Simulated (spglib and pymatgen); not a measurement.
```cif
data_ClTl
_chemical_formula_sum 'Tl1 Cl1'
_space_group_name_H-M_alt 'Pm-3m'
_space_group_IT_number 221
_space_group_name_Hall '-P 4 2 3'
_cell_length_a 3.83747
_cell_length_b 3.83747
_cell_length_c 3.83747
_cell_angle_alpha 90.000
_cell_angle_beta 90.000
_cell_angle_gamma 90.000
loop_
_atom_site_label
_atom_site_type_symbol
_atom_site_symmetry_multiplicity
_atom_site_Wyckoff_symbol
_atom_site_fract_x
_atom_site_fract_y
_atom_site_fract_z
_atom_site_occupancy
Tl1 Tl 1 a 0.00000 0.00000 0.00000 1
Cl1 Cl 1 b 0.50000 0.50000 0.50000 1
```

### Question
Do the factor-group analysis of the Γ-point phonons.

### Answer
Point group m-3m, 2 atoms in the primitive cell, 6 modes. Γ = 2T1u. Acoustic: T1u. IR active: T1u. Raman active: none. Silent: none. (Labels as in phonopy's character tables, standard setting.)

### Question
State what symmetry allows for the dielectric, piezoelectric and elastic tensors.

### Answer
```
Property                                                                               Result
------------------------  -------------------------------------------------------------------
Point group                                                                              m-3m
Centre of inversion                                                                       yes
Chiral (Sohncke) group                                                                     no
Spontaneous polarisation                                                            forbidden
Dielectric tensor                                       1 independent; non-zero ε11, ε22, ε33
Piezoelectric tensor                                                                 all zero
Elastic tensor            3 independent; non-zero C11, C12, C13, C22, C23, C33, C44, C55, C66
```

(Cartesian frame: a along x, b in the xy plane; Voigt indices.)

The structure is the DFT-relaxed one (GGA, GGA+U or r2SCAN) of Materials Project entry mp-23167. (spglib and pymatgen; tolerance 0.01 Å.)
